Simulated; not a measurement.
**Question.** RbGdSe₂ in space group R-3m (No. 166; Se on 6c, Gd on 3b, Rb on 3a) is relaxed with DFT-PBE with PAW potentials. What lattice parameters of the conventional cell result?

**Answer.** a = 4.294 Å, c = 23.961 Å.

**Question.** Give the free coordinates with the occupied sites.

**Answer.** In one choice of origin and axes:

```
atom  site  symmetry       x       y       z
----  ----  --------  ------  ------  ------
Se      6c        3m  0.0000  0.0000  0.2321
Gd      3b       -3m  0.0000  0.0000  0.5000
Rb      3a       -3m  0.0000  0.0000  0.0000
```

**Question.** Is it a metal or does it have a gap at this level?

**Answer.** A gap of 1.28 eV in the ferromagnetic order, which isn't the lowest one found.

The measured cell (COD 4318774, doi:10.1021/ic020324j; 153 K, pressure taken as ambient) has 30.84 Å³ per atom; the computed volume differs by 3.4 %, which includes thermal expansion and zero-point motion.

The workflow started from an entry of the Crystallography Open Database (COD, 153 K). Whether it is the stable phase at ambient conditions was not checked. The cell was relaxed with PBE under the symmetry of its start; its stability against distortions is not shown here. Magnetic state: ferromagnetic. Of the 4 collinear orders compared on coarse meshes, two antiferromagnetic ones came out slightly lower in energy, with larger gaps of about 1.49 eV. The 4f shell is in the valence, and the state reached may lie above the lowest one. No Hubbard U is applied. Spin–orbit coupling is left out wherever it is not named.

Potentials: the later of the program's two PAW sets.
